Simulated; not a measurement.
Given:

FeBiO3:
```
CELL_PARAMETERS angstrom
     -2.60487     2.60487     4.73139
      2.60487    -2.60487     4.73139
      2.60487     2.60487    -4.73139
ATOMIC_POSITIONS crystal
  Bi 0.57799 0.07799 0.50000
  Fe 0.29471 0.29471 0.00000
  O  0.47561 0.47561 0.50000
  O  0.97561 0.47561 0.00000
  O  0.98928 0.98928 0.00000
  Bi 0.07799 0.57799 0.50000
  Fe 0.79471 0.79471 0.00000
  O  0.97561 0.97561 0.50000
  O  0.47561 0.97561 0.00000
  O  0.48928 0.48928 0.00000
```
The run is spin-polarised; directions of the spins, atom by atom: 0 ↑ 0 0 ↓ 0 ↓ 0 0 ↑.

This is the PBEsol-relaxed structure.

**Question.** All from PBEsol (plane waves, PAW), unless another level is named. Estimate the electron effective mass.

**Answer.** 1.3, 1.7, 1.7 mₑ (principal values).

**Question.** Predict the band gap.

**Answer.** 0.41 eV (direct).

**Question.** What about the formation energy from the elements (no fitted shifts)?

**Answer.** -1.22 eV/atom.

**Question.** Next, the valence-band maximum?

**Answer.** at M.

Space group P4mm. The start of the workflow was typed in or built on a structure type; the Crystallography Open Database copy checked does not list it. It is not the phase usual at ambient conditions (space group No. 161). Symmetry was held in the PBEsol relaxation, as lowered by the spin order; whether a distortion lowers the energy is not shown. Magnetic state: antiferromagnetic, chosen from 5 collinear starts compared on coarse meshes (ties went to the first, and starts can fall back to one state), not a proven ground state. No Hubbard U is applied. The references are the lowest solids computed at this level, not always the standard phases (solids in place of the gases). Spin–orbit coupling is left out wherever it is not named.

Potentials: the earlier of the program's two PAW sets. The files were generated under PBE; for other functionals the program regenerates the frozen cores, and for LDA and PBEsol the local potential too.
